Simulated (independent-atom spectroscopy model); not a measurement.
## Ion backscattering of CuSbPbS₃

Material: CuSbPbS₃, density 5.635 g/cm³ (from a DFT-relaxed cell). Calculated for a thin film: kinematic factor at the mean atomic weight, Rutherford cross section in the laboratory frame with L'Ecuyer screening, area = atoms × cross section. Energy loss, isotope splitting and nuclear resonances are left out, resolution is ideal, and atoms about as light as the ion give no peak.

Input settings:

```yaml
task: "rbs"
elements: ["Cu", "Sb", "Pb", "S"]
counts: [1, 1, 1, 3]
density: 5.635   # g/cm^3
ion: "He"
ion_energy: 2.0   # MeV
scattering_angle: 170   # deg
```

Conditions: 2 MeV ⁴He ions, scattering angle 170°.

```
energy (keV)  assignment  relative intensity  kinematic factor  cross section (b/sr)
        1215           S                11.3            0.6076                 0.326
        1557          Cu                12.6            0.7785                  1.09
        1755          Sb                39.0            0.8776                  3.38
        1852          Pb               100.0            0.9262                  8.68
```
